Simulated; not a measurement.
TiTe2 (fluorite or antifluorite type, Fm-3m) at seven volumes, DFT-HSE06 with PAW potentials, scaled uniformly. One row is withheld.

```tsv
V (Å³/atom)	P (GPa)
24.590	6.87
25.400	4.02
26.211	1.80
27.022	-0.01
27.832	-1.89
28.643	-3.57
29.454	?
```

Fit the shown pressures and predict the withheld one.

P = (3/2)B₀(x^(7/2) − x^(5/2))[1 + (3/4)(B′ − 4)(x − 1)] with x = (V₀/V)^(2/3). Least squares on the six rows gives V₀ = 26.952 Å³/atom, B₀ = 63.6 GPa, B′ = 3.34. At V = 29.454, x = 0.9425 and P = -4.86 GPa. The run itself gave -5.00 GPa. The shown pressures don't lie on one smooth curve: the run is almost free of pressure at 27.022 Å³/atom, yet the fit puts V₀ at 26.952. The 6×6×6 k-mesh is coarse for a cell without a gap and may cause such scatter, so B′ is only rough and the miss at the withheld volume is no test of the equation of state.

A made-up cell: these elements were put on the sites of a structure type; neither database checked (COD, Materials Project) lists it. COD files the formula under space group No. 164, so this cell is another polymorph or a model. Whether it is the stable phase at ambient conditions was not checked. The HSE06 relaxation kept the symmetry of its start; whether a distortion lowers the energy is not shown. No spin polarisation was allowed. The hybrid run found no gap, on a coarse k-mesh. Scalar-relativistic: spin–orbit coupling is off unless named, which matters more the heavier the elements.

Potentials: the later of the program's two PAW sets.
